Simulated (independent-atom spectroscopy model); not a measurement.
Simulated for a thin foil from relativistic binary-encounter-Bethe cross sections with tabulated yields, Coster-Kronig feeding and branching; no absorption or detector response. Only a fixed set of main lines is modelled (Kα, Kβ; from Sc Lℓ, Lη, Lα, Lβ1-4,6,15, Lγ1-3; from Gd Mα and Mβ, which are rough), and Siegbahn partners within 80 eV are merged at their weighted mean. Lines under 0.5 % are left out. Conditions: 60 keV beam, spectrum up to 20 keV.

Problem. Every element of the compound shows at least one peak. Which elements are present, and in what ratio?

```csv
energy (keV),relative intensity
0.446,11.7
0.454,3.9
0.511,46.6
0.518,16.3
0.590,4.1
0.957,1.9
0.984,0.79
1.098,36.7
1.125,16.7
1.193,2.0
4.950,100.0
5.427,13.2
9.243,24.2
10.263,3.4
```

In this model the signal per atom, relative to the largest, is 0.909 for the peak at 4.950, 1.00 for the peak at 1.098.

Solution. V₃Ga. Assignments: 0.446 V Lℓ, 0.454 V Lη, 0.511 V Lα1,2, 0.518 V Lβ1, 0.590 V Lβ3,4, 0.957 Ga Lℓ, 0.984 Ga Lη, 1.098 Ga Lα1,2, 1.125 Ga Lβ1, 1.193 Ga Lβ3,4, 4.950 V Kα1,2, 5.427 V Kβ1,3, 9.243 Ga Kα1,2, 10.263 Ga Kβ1,3. Intensity over signal per atom gives V 100.0/0.909 ≈ 110, Ga 36.7/1.00 ≈ 37, in the ratio 3 : 1.
